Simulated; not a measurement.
Relaxed candidate structures of Zr:

A. R-3m, hexagonal axes (No. 166), hR3, AFLOW prototype A_hR3_166_ac (C19, as in Sm); a = 3.239 Å, b = 3.239 Å, c = 23.325 Å, α = 90.00°, β = 90.00°, γ = 120.00°; Zr 6c (0.000, 0.000, 0.277); Zr 3b (0.000, 0.000, 0.500)

B. Pm-3m (No. 221), cP1, simple cubic type; a = b = c = 2.905 Å, α = β = γ = 90.00°; Zr 1a (0.000, 0.000, 0.000)

C. P6/mmm (No. 191), hP3; a = 5.039 Å, b = 5.039 Å, c = 3.157 Å, α = 90.00°, β = 90.00°, γ = 120.00°; Zr 1a (0.000, 0.000, 0.000); Zr 2d (0.333, 0.667, 0.500)

D. P6₃/mmc (No. 194), hP4, AFLOW prototype A_hP4_194_ac (A3', as in La); a = 3.242 Å, b = 3.242 Å, c = 10.365 Å, α = 90.00°, β = 90.00°, γ = 120.00°; Zr 2a (0.000, 0.000, 0.000); Zr 2c (0.333, 0.667, 0.250)

E. Im-3m (No. 229), cI2, bcc (W type); a = 3.5801 Å, b = 3.5801 Å, c = 3.5801 Å, α = 90.00°, β = 90.00°, γ = 90.00°; Zr 2a (0.000, 0.000, 0.000)

### Question
Rank these by energy per atom (lowest first), as r2SCAN (plane waves to 500 eV, PAW, scalar-relativistic) gives it.

### Answer
C (reference, the lowest among the structures calculated here), A (+0.04 eV/atom), D (+0.07 eV/atom), E (+0.13 eV/atom), B (+0.96 eV/atom)

1 run with a doubtful electronic state, a coarser numerical grid, an end not at rest or a source that can't be used is left out. Each run could gain symmetry but not lose that of its start, so entries can be saddle points. From databases, or of a type measured for this composition: Im-3m, cI2, bcc (W type), and P6/mmm, hP3 (ω type, zirconium's high-pressure phase); hcp, the phase found at ambient conditions, is not among those ranked; the others are generated cells (placed on structure types, drawn at random, substituted or restacked) that were not matched to a known phase here. Energies are at zero temperature and pressure, without zero-point motion. Each cell has its own k-point mesh; energy differences are given only to the digits this allows. No spin polarisation in the result.
